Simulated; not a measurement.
# ZrSe under strong compression

```
Zr Se
1.0
     3.57436    0.00000    0.00000
    -1.78718    3.09548    0.00000
     0.00000    0.00000    3.63534
Zr Se
1 1
Direct
  0.00000 0.00000 0.00000
  0.33333 0.66667 0.50000
```

The base volume is that of a database entry, with shape and atoms relaxed on PAW files at held volume, so it needn't be at zero pressure; the structure needn't be the stable phase, at rest or compressed.

Its volume is scaled, and at each volume shape and atoms are relaxed on PAW files; all methods then take that cell.

Computed with an electronic-structure code; functional PBE, scalar-relativistic. Settings: a Γ-centred 12×12×10 k mesh, Fermi–Dirac smearing of 0.05 eV, no spin polarisation. Methods: LAPW: all electrons, basis error target 1 meV/atom; PAW: frozen-core files, cutoff 420 eV; crystal datasets: all electrons, by PAW datasets that the program makes for each cell.

Energies are extrapolated to zero smearing and count from the unscaled cell; pressure is positive in compression; gaps take the mesh and a band path. No temperature or zero-point motion is included.

```json
{"V/V0": "1.00", "V (Å³/atom)": "20.11", "P LAPW (GPa)": "0.37", "ΔE LAPW (eV/atom)": "0.000", "P PAW − LAPW (GPa)": "-0.02", "ΔE PAW − LAPW (meV/atom)": "0.0", "space group": "P-6m2", "shortest distance (Å)": "2.750"}
{"V/V0": "0.85", "V (Å³/atom)": "17.09", "P LAPW (GPa)": "?", "ΔE LAPW (eV/atom)": "0.228", "P PAW − LAPW (GPa)": "-0.04", "ΔE PAW − LAPW (meV/atom)": "-0.4", "space group": "P-6m2", "shortest distance (Å)": "?"}
{"V/V0": "0.65", "V (Å³/atom)": "13.07", "P LAPW (GPa)": "123.7", "ΔE LAPW (eV/atom)": "1.907", "P PAW − LAPW (GPa)": "-0.09", "ΔE PAW − LAPW (meV/atom)": "-1.7", "space group": "P-6m2", "shortest distance (Å)": "2.425"}
{"V/V0": "0.60", "V (Å³/atom)": "12.07", "P LAPW (GPa)": "169.6", "ΔE LAPW (eV/atom)": "2.821", "P PAW − LAPW (GPa)": "-0.10", "ΔE PAW − LAPW (meV/atom)": "-2.1", "space group": "P-6m2", "shortest distance (Å)": "2.379"}
```

(1) What belongs in the row "0.85", column "shortest distance (Å)"?

(2) Fill in "P LAPW (GPa)" for the row "0.85".

(3) From the table, what is the rise of the enthalpy H = E + pV up to the last row, and how stiff is the crystal between the last two rows?

(4) At the smallest volume, how far do crystal datasets lie from LAPW in pressure?

(5) How do the Löwdin populations by LAPW change from the unscaled cell to the last row?

Results:

(1) 2.617.

(2) 27.5.

(3) ΔH = 2.821 eV + (169.6 GPa × 12.07 Å³ − 0.37 GPa × 20.11 Å³) × 0.006242 eV/(GPa·Å³) = 15.55 eV/atom, of which pV makes 82 %. The mean bulk modulus there is −ΔP/Δln V = 573 GPa.

(4) crystal datasets: 0.00 GPa, on a LAPW pressure of 169.6 GPa.

(5) Zr 4s 1.97 → 1.91, Zr 5s 0.53 → 0.49, Zr 4p 5.99 → 5.95, Zr 4d 3.25 → 3.95, Se 4s 1.67 → 1.48, Se 4p 4.47 → 4.12 electrons an atom. These are projections on the shells that the free atoms fill; 0.13 e a cell lies outside them at the start and 0.13 e at the end.

Timing: 9 timed runs behind this (inputs of 2 atoms) took 4.4 to 29 s of wall time each (median 17 s), on one thread of Intel Xeon 6975P-C (Granite Rapids). Launch command: `dft run input.yaml --threads 1 --pin off --max-ram 2048MiB --backend cpu --events-out ev --progress --plain --runs-dir out`. The hosts were shared, so the times are rough. The program was a development build.
